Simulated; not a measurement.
Consider the following.

GeI₂:
```yaml
crystal:
  lattice:
    - [4.30246, 0.00000, 0.00000]
    - [-2.15123, 3.72604, 0.00000]
    - [0.00000, 0.00000, 7.75849]
  atoms:
    - { symbol: Ge, position: [0.00000, 0.00000, 0.00000] }
    - { symbol: I, position: [0.33333, 0.66667, 0.22463] }
    - { symbol: I, position: [0.66667, 0.33333, 0.77537] }
```

This is the PBE-relaxed structure.

Question: All from plane-wave PAW PBE, unless another level is named. Give the weight of the conduction-edge state by species (Voronoi cells).

Answer: Ge 63 %, I 37 %.

Question: What about the conduction-band minimum?

Answer: at A.

Question: Give the valence-band maximum.

Answer: on the H–A line, 72 % of the way from H.

Space group P-3m1 (CdI2 type). The workflow started from an entry of the Crystallography Open Database (COD), which files this formula under 2 space groups. Its standing as an ambient phase is unchecked. The PBE relaxation kept the symmetry of its start; whether a distortion lowers the energy is not shown. The volume moved by 24 % from the start of the relaxation. A crystal of weakly bound layers computed without a dispersion correction: the cell and the soft elastic constants depend strongly on that. Scalar-relativistic: spin–orbit coupling is off unless named, which matters more the heavier the elements.

Potentials: the later of the program's two PAW sets.
